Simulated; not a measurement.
**LiTaO₃: from a starting cell to a relaxed one**

The start is a generated cell, LiTaO3 placed in the LiNbO3 structure type. The structure is fully relaxed (lattice and positions, P = 0) with PBEsol (plane waves to 420 eV, PAW, scalar-relativistic). The first steps use a coarse 5×5×5 k-mesh.

The start:
```yaml
crystal:
  lattice:
    - [2.63502, 1.52133, 4.63924]
    - [-2.63502, 1.52133, 4.63924]
    - [0.00000, -3.04265, 4.63924]
  atoms:
    - { symbol: Li, position: [0.71250, 0.71250, 0.71250] }
    - { symbol: Li, position: [0.21250, 0.21250, 0.21250] }
    - { symbol: Ta, position: [0.98720, 0.98720, 0.98720] }
    - { symbol: Ta, position: [0.48720, 0.48720, 0.48720] }
    - { symbol: O, position: [0.63737, 0.85907, 0.25357] }
    - { symbol: O, position: [0.85907, 0.25357, 0.63737] }
    - { symbol: O, position: [0.25357, 0.63737, 0.85907] }
    - { symbol: O, position: [0.75357, 0.35907, 0.13737] }
    - { symbol: O, position: [0.35907, 0.13737, 0.75357] }
    - { symbol: O, position: [0.13737, 0.75357, 0.35907] }
```

**Question.** How large is the pressure on the unrelaxed cell, and of which sign?

**Answer.** -6.4 GPa (negative: the cell is under tension).

**Question.** How does the volume change?

**Answer.** -6.0 %, from 11.16 to 10.49 Å³/atom.

**Question.** How do the shortest distances between atoms change?

**Answer.** The closest pairs of elements (up to four, under 3.6 Å), start → end: O–Ta 1.92 → 1.92 Å; Li–O 2.12 → 2.04 Å; O–O 2.80 → 2.72 Å; Li–Ta 3.14 → 2.98 Å.

**Question.** What band gap does the relaxed structure have at this level?

**Answer.** 3.80 eV, direct within 0.03 eV (at Γ) (no spin-orbit coupling).

**Question.** Give the final cell and atomic positions.

**Answer.** 
```cif
data_Li6O18Ta6
_chemical_formula_sum 'Li6 Ta6 O18'
_space_group_name_H-M_alt 'R3c :H'
_space_group_IT_number 161
_space_group_name_Hall 'R 3 -2"c'
_cell_length_a 5.13898
_cell_length_b 5.13898
_cell_length_c 13.76548
_cell_angle_alpha 90.000
_cell_angle_beta 90.000
_cell_angle_gamma 120.000
loop_
_atom_site_label
_atom_site_type_symbol
_atom_site_symmetry_multiplicity
_atom_site_Wyckoff_symbol
_atom_site_fract_x
_atom_site_fract_y
_atom_site_fract_z
_atom_site_occupancy
Li1 Li 6 a 0.00000 0.00000 0.29463 1
Ta1 Ta 6 a 0.00000 0.00000 0.01145 1
O1 O 18 b 0.04829 0.34383 0.08140 1
```
(The calculation used a cell of 10 atoms; values per cell refer to that cell.)

The space group stays R3c (No. 161) (the run could not lower it); the end is AFLOW prototype ABC3_hR10_161_a_a_b (as in LiNbO3), with 10 atoms in the primitive cell. Final values are on a 8×8×8 k-mesh of the relaxed cell. No spin polarisation in the result.

The run could not lose the symmetry of its start; a randomly shaken copy of 10 atoms returns to this structure.

The first start was generated by placing the elements on the sites of a structure type. A measured structure of LiTaO3 has the same space group, R3c (No. 161); the sites were not compared with it.
